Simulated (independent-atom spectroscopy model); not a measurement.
**X-ray reflectivity of Ti / MoS₂ / InP**

Simulated: specular X-ray reflectivity by Parratt recursion with Névot-Croce roughness and Henke factors; no beam divergence or background; θ is the grazing angle of incidence, not 2θ. Photon energy 8047.8 eV; layers from the top.

| layer | density (g/cm³) | thickness (nm) | roughness of its top (nm) |
| --- | --- | --- | --- |
| Ti | 4.26 | 52.8 | 0.66 |
| MoS₂ | 4.78 | 7.66 | 0.35 |
| InP | 4.81 | substrate | 0.97 |

(θ (°), log₁₀ R): (0.070, -0.02), (0.090, -0.02), (0.110, -0.03), (0.130, -0.04), (0.150, -0.04), (0.170, -0.05), (0.190, -0.06), (0.210, -0.08), (0.230, -0.10), (0.250, -0.13), (0.270, -0.19), (0.290, -0.38), (0.310, -0.71), (0.330, -0.89), (0.350, -1.20), (0.370, -1.28), (0.390, -1.41), (0.410, -1.69), (0.430, -1.63), (0.450, -1.79), (0.470, -2.02), (0.490, -1.97), (0.510, -2.06), (0.530, -2.27), (0.550, -2.30), (0.570, -2.31), (0.590, -2.44), (0.610, -2.58), (0.630, -2.60), (0.650, -2.60), (0.670, -2.73), (0.690, -2.88), (0.710, -2.86), (0.730, -2.84), (0.750, -3.00), (0.770, -3.17), (0.790, -3.07), (0.810, -3.06), (0.830, -3.29), (0.850, -3.40)

The reflectivity stays below one half from 0.29° on. Away from its ends the grid shows 4 minima deeper than 0.02 in log₁₀ R, and log₁₀ R is -3.4 at 0.85°. Above the critical angle this step would barely resolve the fastest fringes.
